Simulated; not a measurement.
Pr:
```yaml
crystal:
  lattice:
    - [3.02643, 0.00000, 0.00000]
    - [-1.51322, 2.62097, 0.00000]
    - [0.00000, 0.00000, 10.75696]
  atoms:
    - { symbol: Pr, position: [0.00000, 0.00000, 0.00000], spin: 1.9 }
    - { symbol: Pr, position: [0.00000, 0.00000, 0.50000], spin: 1.9 }
    - { symbol: Pr, position: [0.33333, 0.66667, 0.25000], spin: -1.8 }
    - { symbol: Pr, position: [0.66667, 0.33333, 0.75000], spin: -1.8 }
```

Relaxed with the unnamed program at the LDA level (PAW). Indices refer to the conventional cell of P6_3/mmc, a = 3.026 Å, b = 3.026 Å, c = 10.757 Å, α = 90.00°, β = 90.00°, γ = 120.00°.

Simulate the powder diffraction pattern (Cu Kα, λ = 1.54184 Å; lines above 1 %) up to 2θ = 90°.

Simulated powder pattern, Cu Kα, λ = 1.54184 Å (kinematic, ideal powder, no thermal factors, no anomalous dispersion; the 30 strongest lines at most, above 1 %, up to 2θ = 90°):

```csv
2θ (°),d (Å),I/Imax (%),hkl
33.32,2.689,43,(0004)
34.21,2.621,7.5,(1 0 -1 0)
35.24,2.546,42,(1 0 -1 1)
38.20,2.356,100,(1 0 -1 2)
42.73,2.116,24,(1 0 -1 3)
48.50,1.877,5.6,(1 0 -1 4)
55.24,1.663,11,(1 0 -1 5)
61.26,1.513,22,(1 1 -2 0)
62.80,1.480,23,(1 0 -1 6)
69.97,1.345,4.9,(0008)
71.12,1.326,5.3,(1 0 -1 7)
71.55,1.319,28,(1 1 -2 4)
72.69,1.301,4.9,(2 0 -2 1)
74.53,1.273,14,(2 0 -2 2)
77.56,1.231,4.2,(2 0 -2 3)
80.24,1.196,1.3,(1 0 -1 8)
81.75,1.178,1.2,(2 0 -2 4)
87.07,1.119,3.2,(2 0 -2 5)
```

Its axis ratio c/a = 3.55 departs by over 6 % from that of the usual cell of this phase: another minimum, or an error of the functional. The LDA relaxation kept the symmetry of its start; its stability against distortions is not shown here. The final state is ferrimagnetic (opposed moments on the two kinds of site that nearly cancel), chosen from 3 collinear starts compared on coarse meshes (ties went to the first, and starts can fall back to one state), not a proven ground state. The volume lies over 15 % below that of the usual cell of this phase: another minimum, or an error of the functional. The 4f shell is in the valence, and the state reached may lie above the lowest one. The program gave a warning on the electronic state, which may not be the lowest. No Hubbard U is applied. Axis ratios of metals converge slowly with the k-mesh, so a and c are less sure than the volume. Scalar-relativistic: spin–orbit coupling is off unless named, which matters more the heavier the elements.

Potentials: the later of the program's two PAW sets.
